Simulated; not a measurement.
Input:

Input:
```yaml
crystal:
  lattice:
    - [4.7684992736, 0.0, 0.0]
    - [0.0, 4.7684992736, 0.0]
    - [0.0, 0.0, 3.211431421]
  atoms:
    - { symbol: Sn, position: [0.5, 0.5, 0.5] }
    - { symbol: Sn, position: [0.0, 0.0, 0.0] }
    - { symbol: O, position: [0.1937082026, 0.8062917974, 0.5] }
    - { symbol: O, position: [0.8062917974, 0.1937082026, 0.5] }
    - { symbol: O, position: [0.6937082026, 0.6937082026, 0.0] }
    - { symbol: O, position: [0.3062917974, 0.3062917974, 0.0] }
kpoints:
  mp_grid: { grid: [6, 6, 9] }
  band_path:
    path:
      - [[0.0, 0.0, 0.0], [0.0, 0.5, 0.0], [0.5, 0.5, 0.0], [0.0, 0.0, 0.0], [0.0, 0.0, 0.5], [0.0, 0.5, 0.5], [0.5, 0.5, 0.5], [0.0, 0.0, 0.5]]  # Γ-X-M-Γ-Z-R-A-Z
      - [[0.0, 0.5, 0.0], [0.0, 0.5, 0.5]]  # X-R
      - [[0.5, 0.5, 0.0], [0.5, 0.5, 0.5]]  # M-A
      - [VBM, CBM]
    npoints: 12
basis: { xc_grid: 2 }
hamiltonian:
  xc: pbesol
  pseudopotentials: { paw: { folder: ./paw }, kind: paw }
scf:
  n_extra_bands: 12
  convergence: { dr2_threshold: 0.0000000001 }
  occupations: { method: fixed }
checkpoint: { write: static.run }
output:
  forces: true
  stress: true
  eigenvalues: true
  cutoff_correction: 700 eV
  dos:
    e_range: [-15.0, 12.0]
    de: 0.05
    nscf_kmesh: { grid: [9, 9, 13] }
    projected: { site_lists: { cell: [O, Sn] } }
```

Output (shortened):

```
Pseudopotential: Sn, paw, valence charge 14
Pseudopotential: O, paw, valence charge 6
Functional definition: PBEsol
Crystal: 6 atoms, lattice volume = 73.023 Å³
Basis set: ecut = 420 eV, 1435 PW (Γ), exchange–correlation on 64×64×48 points (8 copies of the dense FFT grid, shifted against one another)
Bands: 38, of which v1, the nominal top of the filled ones, is band 26 counted from 1 (25 counted from 0)
Symmetry: 16 space group operations
Space group: P42/mnm (ITA 136), of the structure as read, at distance tolerance 4.2e-5 Å
k-points: 50 of 324
SCF iter   1: F=—  HF=-14143.800980 eV  |F-HF|=—  |Δ(HF+E_count)|=         —  Δρ=6.92e-2  dr2=2.56e0  ethr=3.10e-3  ⟨swp⟩=4.1  Hψ=7130  notcnv=0  defer=495
preconditioner: auto → Resta (q_TF=auto, 2.578 Å⁻¹)
SCF iter   2: F=—  HF=-14143.295656 eV  |F-HF|=—  |Δ(HF+E_count)|=   5.05e-1  Δρ=3.46e-2  dr2=4.31e-1  ethr=3.10e-3  ⟨swp⟩=2.9  Hψ=3646  notcnv=0  defer=498
SCF iter   3: F=—  HF=-14143.243000 eV  |F-HF|=—  |Δ(HF+E_count)|=   5.27e-2  Δρ=1.06e-2  dr2=7.45e-2  ethr=8.29e-4  ⟨swp⟩=3.0  Hψ=2753  notcnv=0  defer=500
SCF iter   4: F=—  HF=-14143.235827 eV  |F-HF|=—  |Δ(HF+E_count)|=   7.17e-3  Δρ=2.01e-3  dr2=1.95e-3  ethr=1.43e-4  ⟨swp⟩=2.1  Hψ=2178  notcnv=0  defer=500
SCF iter   5: F=—  HF=-14143.237283 eV  |F-HF|=—  |Δ(HF+E_count)|=   1.46e-3  Δρ=6.29e-4  dr2=1.90e-4  ethr=3.76e-6  ⟨swp⟩=2.1  Hψ=2210  notcnv=0  defer=500
SCF iter   6: F=—  HF=-14143.237491 eV  |F-HF|=—  |Δ(HF+E_count)|=   2.08e-4  Δρ=7.75e-5  dr2=3.27e-6  ethr=3.66e-7  ⟨swp⟩=2.0  Hψ=2302  notcnv=0  defer=500
SCF iter   7: F=—  HF=-14143.237445 eV  |F-HF|=—  |Δ(HF+E_count)|=   4.57e-5  Δρ=1.11e-5  dr2=9.60e-8  ethr=6.30e-9  ⟨swp⟩=2.0  Hψ=2531  notcnv=0  defer=354
SCF iter   8: F=—  HF=-14143.237445 eV  |F-HF|=—  |Δ(HF+E_count)|=   9.28e-8  Δρ=2.06e-6  dr2=2.81e-9  ethr=1.85e-10  ⟨swp⟩=2.1  Hψ=2414  notcnv=0  defer=354
SCF iter  10: F=-14143.237445 eV  HF=-14143.237445 eV  |F-HF|=1.82e-12  |Δ(HF+E_count)|=  6.55e-11  Δρ=7.55e-8  dr2=2.41e-12  ethr=1.00e-12  ⟨swp⟩=12.0  Hψ=11328  notcnv=0
SCF 1 converged in 10 iterations: F = -14143.237445 eV  dr2 = 2.41e-12
NSCF: frozen V_eff on 40 k-points
NSCF: frozen V_eff on 34 k-points
NSCF: frozen V_eff on 5 k-points
NSCF: frozen V_eff on 5 k-points
NSCF: frozen V_eff on 5 k-points
NSCF: frozen V_eff on 5 k-points
NSCF: frozen V_eff on 5 k-points
NSCF: frozen V_eff on 5 k-points
NSCF: frozen V_eff on 124 k-points
NSCF: frozen V_eff on 105 k-points
SCF converged after 10 iterations
Free energy (F): -14143.237445 eV
Harris-Foulkes:  -14143.237445 eV  (|F-HF|=1.82e-12)
Internal energy: -14143.237445 eV  (E = F + TS)
E sigma→0 (E₀):  -14143.237445 eV
Estimated correction to a cutoff of 700 eV: -0.015758 eV
Fermi energy:    9.128657 eV
--- Per-component energies (eV) ---
  E_band       = -133.929422
  E_kinetic    = 1015.110942
  E_local      = -3199.029718  (includes V_loc(G=0)·N_el)
  E_nonlocal   = 505.970711
  E_hartree    = 1449.432568
  E_xc         = -530.117898
  E_vxc        = -521.859410  (∫ρ·V_xc dr)
  E_paw        = -9229.308957  (= ΣΔE_a)
  E_vpaw       = -832.991042  (= ΣTr[D̂ρ^β])
  E_aug_tail   = 0.003907  (compensation charges beyond the density's cutoff)
  E_ewald      = -4156.009832
  E_core_change = 0.710831  (= ΣΔE_core)
  E_smearing   =  0.000000  (= −TS)
  E_closure    =  0.000000  (closes the sum)
  Σ components = -14143.237445   (vs F -14143.237445, Δ=0.00e0)
  [band-id]    e_kinetic+e_local+e_nonlocal+2·e_hartree+e_vxc+e_vpaw+e_augmentation_tail = -133.929474   (vs E_band -133.929422, Δ=-5.19e-5)
--- Forces (eV/Å), atoms counted from 1 ---
  atom   1  Sn     0.00000000     0.00000000     0.00000000
  atom   2  Sn     0.00000000     0.00000000     0.00000000
  atom   3  O     -0.00041109     0.00041109     0.00000000
  atom   4  O      0.00041109    -0.00041109     0.00000000
  atom   5  O     -0.00041109    -0.00041109     0.00000000
  atom   6  O      0.00041109     0.00041109     0.00000000
  max |Σ_I F_I| component: 0.00e0 eV/Å
--- Stress (GPa, compression-positive) ---
        0.000229       0.000000       0.000000
        0.000000       0.000229       0.000000
        0.000000       0.000000      -0.007677
  P = ⅓ Tr σ = -0.0024 GPa (-0.024 kbar)
--- Band table (eV; the first three rows and the last of 50) ---
  k-point 0: bands = ["-11.8889", "-11.1499", "-10.9004", "-10.8768", "-10.8768", "-10.8002", "-10.7561", "-10.6723", "-10.6438", "-10.6438", "-9.6628", "-7.8324", "-7.8324", "-6.1033", "0.9764", "5.0714", "5.0714", "5.1823", "6.0435", "7.1021", "7.1727", …
  k-point 1: bands = ["-11.8322", "-11.0823", "-10.9890", "-10.9890", "-10.8789", "-10.8104", "-10.7514", "-10.6727", "-10.6600", "-10.6600", "-9.5967", "-7.6457", "-7.6457", "-6.1930", "0.9673", "5.0754", "5.1843", "5.1843", "6.1248", "6.2458", "7.0787", …
  k-point 2: bands = ["-11.6791", "-11.2382", "-11.2382", "-10.9506", "-10.8198", "-10.8181", "-10.7386", "-10.6925", "-10.6925", "-10.6745", "-9.3730", "-7.2075", "-7.2075", "-6.4740", "0.9777", "4.8242", "4.9021", "5.4757", "5.4757", "6.3629", "6.5035", …
  k-point 49: bands = ["-11.6257", "-11.6257", "-11.2026", "-11.2026", "-10.7497", "-10.7497", "-10.6900", "-10.6900", "-10.6580", "-10.6580", "-7.7919", "-7.7919", "-6.5240", "-6.5240", "1.1984", "1.1984", "4.1998", "4.1998", "6.5007", "6.5007", "6.6809", …
```

Cost: around 15 core-seconds (rough) on shared cores.

Space group P4_2/mnm (rutile). Symmetry was held in the PBEsol relaxation. Scalar-relativistic: spin–orbit coupling is off unless named, which matters more the heavier the elements.

Potentials: the earlier of the program's two PAW sets. The files were generated under PBE; for other functionals the program regenerates the frozen cores, and for LDA and PBEsol the local potential too.

The program is a plane-wave DFT code.
